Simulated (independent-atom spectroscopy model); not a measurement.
# X-ray reflectivity of Nb / GaN

Calculated: specular X-ray reflectivity by Parratt recursion with Névot-Croce roughness and Henke factors; no beam divergence or background; θ is the grazing angle of incidence, not 2θ. Photon energy 8047.8 eV; layers from the top.

```
layer  density (g/cm³)  thickness (nm)  roughness of its top (nm)
   Nb             8.35            2.37                       0.26
  GaN             6.15       substrate                       0.64
```

| θ (°) | log₁₀ R |
| --- | --- |
| 0.1 | -0.01 |
| 0.15 | -0.02 |
| 0.2 | -0.03 |
| 0.25 | -0.04 |
| 0.3 | -0.06 |
| 0.35 | -0.46 |
| 0.4 | -0.93 |
| 0.45 | -1.20 |
| 0.5 | -1.40 |
| 0.55 | -1.58 |
| 0.6 | -1.73 |
| 0.65 | -1.86 |
| 0.7 | -1.99 |
| 0.75 | -2.10 |
| 0.8 | -2.22 |
| 0.85 | -2.33 |
| 0.9 | -2.43 |
| 0.95 | -2.54 |
| 1 | -2.64 |
| 1.05 | -2.75 |
| 1.1 | -2.85 |
| 1.15 | -2.95 |
| 1.2 | -3.05 |
| 1.25 | -3.15 |
| 1.3 | -3.25 |
| 1.35 | -3.35 |
| 1.4 | -3.44 |
| 1.45 | -3.53 |
| 1.5 | -3.63 |
| 1.55 | -3.71 |
| 1.6 | -3.80 |
| 1.65 | -3.88 |
| 1.7 | -3.95 |
| 1.75 | -4.02 |
| 1.8 | -4.09 |
| 1.85 | -4.15 |
| 1.9 | -4.20 |
| 1.95 | -4.26 |
| 2 | -4.31 |
| 2.05 | -4.35 |

The reflectivity stays below one half from 0.35° on. Away from its ends the grid shows no minima deeper than 0.02 in log₁₀ R, and log₁₀ R is -4.4 at 2.05°.
